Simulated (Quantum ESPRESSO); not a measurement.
```
CELL_PARAMETERS angstrom
      4.36018     0.00000     0.00000
      0.00000     4.36018     0.00000
      0.00000     0.00000     4.42591
ATOMIC_POSITIONS crystal
  K  0.00000 0.00000 0.00000
  Cd 0.50000 0.50000 0.50000
  F  0.00000 0.50000 0.50000
  F  0.50000 0.00000 0.50000
  F  0.50000 0.50000 0.00000
```
The cell was made here from a computed Materials Project entry: strained by +1 % along the cube axis and by -0.5 % across it, atoms relaxed (PBE without dispersion, pw.x of a modified build of Quantum ESPRESSO, symmetry kept). The parent is KCdF3 in Pm-3m; whether this form has been observed was not checked. Stability against distortions was not tested.

A lattice sum over point charges, one formal value an element (K +1, Cd +2, F -1), with no Sternheimer factor, costs far less than a self-consistent run. Taken along the main axis of each site's self-consistent tensor, it gives:

```
site             V along that axis, point charges (a.u.)
---------------  ---------------------------------------
Cd (atom 2)                                        0.003
F1 (atoms 3, 4)                                    0.077
F2 (atom 5)                                        0.071
```

Q: How do the values of the PAW reconstruction of the field gradient on a scalar-relativistic PBE ground state (Quantum ESPRESSO, JTH datasets) compare?

A: 
```tsv
site	Vzz, PAW (a.u.)	PAW over point charges
Cd	0.151	–
F1	0.879	11
F2	0.834	12
```
  Cores are frozen. Against all-electron runs on small test molecules, this scheme's |Vzz| missed by −6 to +4 % (−29 % in KF) on F. Cd had no test against all-electron runs.
